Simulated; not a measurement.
Cs2Rb and its competing phases

All numbers below come from DFT PBE, scalar-relativistic, plane waves, PAW. Settings: cutoff 420 eV, Γ-centred meshes spaced at most about 0.3 Å⁻¹, and about 0.25 Å⁻¹ or finer for metals (2π included), Gaussian smearing. No spin polarisation.

Energies over the elements count from the elements' standard structures at the same level, with no fitted energy shifts.

All energies are static (0 K, no zero-point motion). For metals, differences of a few meV/atom aren't resolved.

The competitors are the elements and 3 reference phases of this chemical system (from databases or known types: Cs3Rb, CsRb, CsRb3), relaxed at the same level; other known phases may be missing.

The candidate was reached from: ordered superstructure of hcp.

```cif
data_structure
_symmetry_space_group_name_H-M 'P 1'
_symmetry_Int_Tables_number 1
_cell_length_a 5.3359
_cell_length_b 5.3359
_cell_length_c 25.9423
_cell_angle_alpha 90.000
_cell_angle_beta 90.000
_cell_angle_gamma 120.000
_cell_volume 639.66
loop_
_atom_site_label
_atom_site_type_symbol
_atom_site_fract_x
_atom_site_fract_y
_atom_site_fract_z
_atom_site_occupancy
Cs1 Cs 0.33333 0.66667 0.73918 1
Cs2 Cs 0.33333 0.66667 0.08688 1
Cs3 Cs 0.66667 0.33333 0.91312 1
Cs4 Cs 0.66667 0.33333 0.26082 1
Rb1 Rb 0.33333 0.66667 0.42399 1
Rb2 Rb 0.66667 0.33333 0.57601 1
```

Question: Where does it stand against these competitors?

Answer: Too close to call. Its formation energy is 0.004 eV/atom. The lowest competing mixture at this composition is this:

| phase | space group | source | share of atoms | ΔE_f (eV/atom) |
| --- | --- | --- | --- | --- |
| Cs | - | element | 0.6667 | -0.0025 |
| Rb | - | element | 0.3333 | -0.0019 |

The lowest database cells of Cs (-0.0025) and Rb (-0.0019) lie slightly below the reference, hence the non-zero entries.

The mixture lies at -0.002 eV/atom, and the candidate lies level with it within the noise. The candidate matches no cell in the subsets of the Crystallography Open Database and the Materials Project at hand. Checks: no imaginary mode on a 2×2×1 q mesh.
